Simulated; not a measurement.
## Calculated electric field gradients for InSe under strain

The cell is a structure deposited in the COD, relaxed with PBE at fixed cell and then changed (z stretched by 2 %, ions relaxed).

```
In Se
1.0
     4.05000    0.00000    0.00000
    -2.02500    3.50740    0.00000
     0.00000    0.00000   17.26860
In Se
4 4
Direct
  0.33333 0.66667 0.16865
  0.66667 0.33333 0.66865
  0.33333 0.66667 0.33135
  0.66667 0.33333 0.83135
  0.33333 0.66667 0.59427
  0.66667 0.33333 0.09427
  0.33333 0.66667 0.90573
  0.66667 0.33333 0.40573
```

Atom numbers follow the list; atoms alike are taken as one site, whose name carries the number of the first.

The numbers come from a DFT calculation (PBE, plane waves and PAW, scalar-relativistic, 420 eV cutoff, Γ-centred 13×13×3 k-points, Fermi–Dirac smearing 0.05 eV).

Conventions: |V_zz| ≥ |V_yy| ≥ |V_xx|, η = (V_xx − V_yy)/V_zz, C_Q = eQV_zz/h. ν_Q = 3|C_Q|/[2I(2I − 1)].

115In: I = 9/2, Q = 772.0 mb. Quadrupole moments are those of Pyykkö's year-2017 table.

```tsv
site	atoms (order as listed)	first shell	C_Q (MHz)	η	ν_Q (MHz)
In	1, 2, 3, 4	3 Se at 2.67 Å; also 1 In at 2.81 Å	-200	0.00	8.34
```

An axis of threefold or higher order runs through In, so V_zz lies along it and η is zero.

Se has no stable isotope with a ground-state quadrupole moment in the table, so these sites are left out.

Without spin–orbit coupling (the program notes it for In) the gradients can shift by some per cent, and by up to a factor of two, as the program warns. With a gap of 0.5 eV on this mesh, the gradients can still move by some per cent as the k-mesh gets denser.

Time and hardware: the run behind this (8 atoms in its input) took 1.7 min of wall time on one thread of Intel Xeon 6975P-C (Granite Rapids), with a peak memory of 0.94 GiB. Command: `dft run input.yaml --threads 1 --pin off --max-ram 3072MiB --backend cpu --events-out ev --progress --plain --runs-dir out`. The host was shared with other jobs. The program was a development build.
